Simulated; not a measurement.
A relaxation computed with an electronic-structure code, from input to last step.

```yaml
crystal:
  lattice:
    - [2.1194008308, 1.2236366402, 9.3680179052]
    - [-2.1194008308, 1.2236366402, 9.3680179052]
    - [0.0, -2.4472732804, 9.3680179052]
  atoms:
    - { symbol: Ba, position: [0.2544042017, 0.2544042017, 0.2544042017] }
    - { symbol: Ba, position: [0.7455957983, 0.7455957983, 0.7455957983] }
    - { symbol: Cu, position: [0.5, 0.5, 0.5] }
    - { symbol: Cl, position: [0.0, 0.0, 0.0] }
    - { symbol: O, position: [0.437005675, 0.437005675, 0.437005675] }
    - { symbol: O, position: [0.562994325, 0.562994325, 0.562994325] }
basis:
  ecutwfc: 500
kpoints:
  mp_grid: { grid: [6, 6, 6] }
hamiltonian:
  xc: r2scan
scf:
  occupations: { method: gaussian, width: 0.02 }
output:
  forces: true
  stress: true
  eigenvalues: true
relax:
  adjacent_minimum: "off"
  f_tol: 0.01
  max_steps: 30
  cell: { stress_tol: 0.1, fix: [volume] }
```

```bash
dft run input.yaml --threads 1 --pin off --max-ram 2560MiB --backend cpu --events-out ev --progress --plain --runs-dir out
```

Method: DFT r2SCAN, scalar-relativistic, plane waves, PAW.

The volume is held at 0.97 times that of the relaxed cell.

Of 4 frames 3 are shown, positions in Å and forces in eV/Å; the SCF threshold varies from step to step. Steps run on the plane waves of an earlier cell, with a Pulay correction in the pressure. The basis is chosen afresh for the last frame, the zero of the energies, and at times for earlier ones too; energy and pressure can step there, also at an unchanged geometry. Where two frames share a geometry here, they differ by under 2 meV/atom and 0.3 GPa. The mark taken_back stands on steps that the optimiser undid.

```xyz
6
Lattice="2.1194 1.2236 9.3680 -2.1194 1.2236 9.3680 0.0000 -2.4473 9.3680" Properties=species:S:1:pos:R:3:forces:R:3 pbc="T T T" step=1 free_energy_over_end_meV_per_atom=0.75 pressure_GPa=1.84
Ba    0.0000    0.0000    7.1498    0.0000    0.0000    0.0798
Ba    0.0000    0.0000   20.9543    0.0000    0.0000   -0.0798
Cu    0.0000    0.0000   14.0520    0.0000    0.0000    0.0000
Cl    0.0000    0.0000    0.0000    0.0000    0.0000    0.0000
O     0.0000    0.0000   12.2816    0.0000    0.0000   -0.2281
O     0.0000    0.0000   15.8224    0.0000    0.0000    0.2281
6
Lattice="2.1217 1.2250 9.3477 -2.1217 1.2250 9.3477 0.0000 -2.4499 9.3477" Properties=species:S:1:pos:R:3:forces:R:3 pbc="T T T" step=2 free_energy_over_end_meV_per_atom=0.87 pressure_GPa=1.54 taken_back
Ba    0.0000    0.0000    7.1713    0.0000    0.0000   -0.1784
Ba    0.0000    0.0000   20.8719    0.0000    0.0000    0.1784
Cu    0.0000    0.0000   14.0216    0.0000    0.0000    0.0000
Cl    0.0000    0.0000    0.0000    0.0000    0.0000    0.0000
O     0.0000    0.0000   12.2460    0.0000    0.0000   -0.2465
O     0.0000    0.0000   15.7971    0.0000    0.0000    0.2465
6
Lattice="2.1221 1.2252 9.3444 -2.1221 1.2252 9.3444 0.0000 -2.4504 9.3444" Properties=species:S:1:pos:R:3:forces:R:3 pbc="T T T" step=4 free_energy_over_end_meV_per_atom=0.00 pressure_GPa=1.52
Ba    0.0000    0.0000    7.1495    0.0000    0.0000    0.0008
Ba    0.0000    0.0000   20.8837    0.0000    0.0000   -0.0008
Cu    0.0000    0.0000   14.0166    0.0000    0.0000    0.0000
Cl    0.0000    0.0000    0.0000    0.0000    0.0000    0.0000
O     0.0000    0.0000   12.2334    0.0000    0.0000    0.0076
O     0.0000    0.0000   15.7997    0.0000    0.0000   -0.0076
```

Time: 100 s on 1 thread of Arm Neoverse V1 (shared host), peak memory 0.82 GiB.